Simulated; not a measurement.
Starting cell, KNbO₃ (tetragonal-perovskite type, space group P4mm):

```yaml
crystal:
  lattice:
    - [3.99268, 0.00000, 0.00000]
    - [0.00000, 3.99268, 0.00000]
    - [0.00000, 0.00000, 4.22274]
  atoms:
    - { symbol: Nb, position: [0.50000, 0.50000, 0.45861] }
    - { symbol: K, position: [0.00000, 0.00000, 0.94096] }
    - { symbol: O, position: [0.50000, 0.50000, 0.89285] }
    - { symbol: O, position: [0.50000, 0.00000, 0.40679] }
    - { symbol: O, position: [0.00000, 0.50000, 0.40679] }
```

In this cell atom 4 (O, nearest neighbour Nb at 2.008 Å; its periodic images, 4.0 Å or more away, move with it) is moved by s along Cartesian z, unit vector (0.000, 0.000, 1.000); all other atoms and the cell stay fixed.

Level of theory: PBE (plane waves to 420 eV, PAW, scalar-relativistic). k mesh 7×7×6 (Γ-centred), Fermi-Dirac smearing 0.05 eV. Energies are smeared free energies. KNbO3 is run without spin polarisation. KNbO3 was relaxed with its symmetry unable to fall. This is a high-temperature form of KNbO3. The zero of ΔE is the undisplaced structure.

```json
[
 {"s (Å)": "-0.600", "ΔE (meV/cell)": "1076"},
 {"s (Å)": "-0.480", "ΔE (meV/cell)": "668"},
 {"s (Å)": "-0.360", "ΔE (meV/cell)": "364"},
 {"s (Å)": "-0.240", "ΔE (meV/cell)": "156"},
 {"s (Å)": "-0.120", "ΔE (meV/cell)": "38"},
 {"s (Å)": "0.000", "ΔE (meV/cell)": "0"},
 {"s (Å)": "0.120", "ΔE (meV/cell)": "35"},
 {"s (Å)": "0.240", "ΔE (meV/cell)": "137"},
 {"s (Å)": "0.360", "ΔE (meV/cell)": "withheld"},
 {"s (Å)": "0.480", "ΔE (meV/cell)": "543"},
 {"s (Å)": "0.600", "ΔE (meV/cell)": "864"}
]
```

Problem. Fit a polynomial form (powers 2, 3, 4) to the given rows and predict ΔE at s = 0.360.

Solution. Least squares on the 10 given rows: ΔE = (2533)·s² + (-508.6)·s³ + (444.9)·s⁴, in meV/cell with s in Å; root-mean-square residual 3.9 meV/cell. At 0.360 the fit gives 312 meV/cell; the calculation gives 304 meV/cell, so the interpolation is off by 8 (+2.6 %). The quadratic term alone would give 328 meV/cell.

(For displaced atoms, the force is minus the slope of the energy, and its curvature is a force constant, which sets phonon frequencies.)
